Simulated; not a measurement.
Li2O:
```
CELL_PARAMETERS angstrom
      0.00000     2.28621     2.28621
      2.28621     0.00000     2.28621
      2.28621     2.28621     0.00000
ATOMIC_POSITIONS crystal
  O  0.00000 0.00000 0.00000
  Li 0.25000 0.25000 0.25000
  Li 0.75000 0.75000 0.75000
```

Relaxed with r²SCAN.

Problem. Give charges and volumes of the independent atoms from Bader basins, the unnamed program at the r²SCAN level (PAW).

Solution. 

| atom | Bader charge (e) | Bader volume (Å³) |
|---|---|---|
| O1 | -1.73 | 18.2 |
| Li2 | +0.87 | 2.8 |

Space group Fm-3m (anti-fluorite). The r²SCAN relaxation started from a rhombohedral cell and ended cubic. The volume moved by -21 % from the start of the relaxation. The volume fell by over 15 % from the filed cell, which may lack light atoms or belong to other conditions.

Potentials: the later of the program's two PAW sets.
